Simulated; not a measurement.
**All-electron single point on MgB₂**

Structure: MgB2 in a typed cell, space group P2/m, 3 atoms, 9.62 Å³ an atom.

```xyz
3
Lattice="1.5375 -2.6630 0.0000 1.5375 2.6630 0.0000 0.0000 0.0000 3.5250" Properties=species:S:1:pos:R:3 pbc="T T T"
Mg    0.0000    0.0000    0.0000
B     1.4975    0.8877    1.7625
B     1.5775   -0.8877    1.7625
```

Calculated by all-electron full-potential LAPW: PBE, scalar-relativistic, point nuclei, basis target 0.025 meV an atom. Sampling: 8×8×6 Γ-centred k-points, Fermi–Dirac smearing of 0.1 eV. No spin polarisation. A denser mesh would move the values somewhat. Atoms are numbered as listed.

(1) Predict forces, stress and pressure.

Answers

(1) 
Forces (eV/Å): Mg1 (0.000, 0.000, 0.000); B2 (0.514, -0.164, 0.000); B3 (-0.514, 0.164, 0.000).

Pressure 0.49 GPa; stress xx yy zz yz xz xy (GPa, compression positive): 1.19 0.02 0.27 0.00 0.00 -1.34.

Cost: the PBE single point behind this (3 atoms in its input) took 35 s of wall time on one thread (processor not recorded). The command was `dft run in.yaml --backend cpu --pin off --plain --threads 1 --events-out e.ndjson --runs-dir o`. The host was shared, and the program was a development build.
